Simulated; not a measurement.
The relaxed structure here is a generated cell of Al2Ru: the first start was made by placing the elements on the sites of a structure type, and the end was not matched to a known phase here, so it may be hypothetical.

A relaxed structure of Al₂Ru. Space group P4/mmm (No. 123). The numbers are results of PBE (plane waves to 420 eV, PAW, scalar-relativistic), not measurements.

```cif
data_Al2Ru
_chemical_formula_sum 'Al2 Ru1'
_space_group_name_H-M_alt 'P 1'
_space_group_IT_number 1
_cell_length_a 4.21823
_cell_length_b 4.21823
_cell_length_c 2.85998
_cell_angle_alpha 90.000
_cell_angle_beta 90.000
_cell_angle_gamma 90.000
loop_
_space_group_symop_operation_xyz
  'x, y, z'
loop_
_atom_site_label
_atom_site_type_symbol
_atom_site_fract_x
_atom_site_fract_y
_atom_site_fract_z
_atom_site_occupancy
Al1 Al 0.50000 0.00000 0.00000 1
Al2 Al 0.00000 0.50000 0.00000 1
Ru1 Ru 0.00000 0.00000 0.50000 1
```

```yaml
volume_per_atom: 16.96 Å³
band_gap: zero (metallic)
Density of states at the Fermi level: about 0.43 states/eV/atom (0.05 eV Fermi–Dirac broadening, 11×11×16 k-mesh)
shortest_distances: Al–Ru 2.55 Å; Ru–Ru 2.86 Å; Al–Al 2.86 Å
k-mesh: 11×11×16
```

No spin polarisation in the result.

The run could not lose the symmetry of its start, so the end can be a saddle point.
